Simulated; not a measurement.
Input:

ScCuO2:
```cif
data_CuO2Sc
_chemical_formula_sum 'Sc1 Cu1 O2'
_space_group_name_H-M_alt 'P 1'
_space_group_IT_number 1
_cell_length_a 5.97323
_cell_length_b 5.97323
_cell_length_c 5.97323
_cell_angle_alpha 31.230
_cell_angle_beta 31.230
_cell_angle_gamma 31.230
loop_
_space_group_symop_operation_xyz
  'x, y, z'
loop_
_atom_site_label
_atom_site_type_symbol
_atom_site_fract_x
_atom_site_fract_y
_atom_site_fract_z
_atom_site_occupancy
Sc1 Sc 0.50000 0.50000 0.50000 1
Cu1 Cu 0.00000 0.00000 0.00000 1
O1 O 0.89304 0.89304 0.89304 1
O2 O 0.10696 0.10696 0.10696 1
```

This is the r²SCAN-relaxed structure.

Question: All from the unnamed program at the r²SCAN level (PAW), unless another level is named. Predict the electron effective mass.

Answer: 0.35, 0.97, 2.0 mₑ (principal values).

Question: Give the HSE06 gap on the r²SCAN cell.

Answer: 3.64 eV.

Question: And the band gap?

Answer: 2.47 eV (direct).

Question: Give the formation energy from the elements (no fitted shifts).

Answer: -2.58 eV/atom.

Question: What about the valence-band maximum?

Answer: at L.

Space group R-3m. The first step of the workflow began from a Materials Project structure, measured or hypothetical; the Crystallography Open Database files this formula in space group No. 166, but the cells were not matched. Whether it is the stable phase at ambient conditions was not checked. Symmetry was held in the r²SCAN relaxation; whether a distortion lowers the energy is not shown. No spin polarisation was allowed. No Hubbard U is applied. The references are the lowest solids computed at this level, not always the standard phases (solids in place of the gases).

Potentials: the later of the program's two PAW sets.
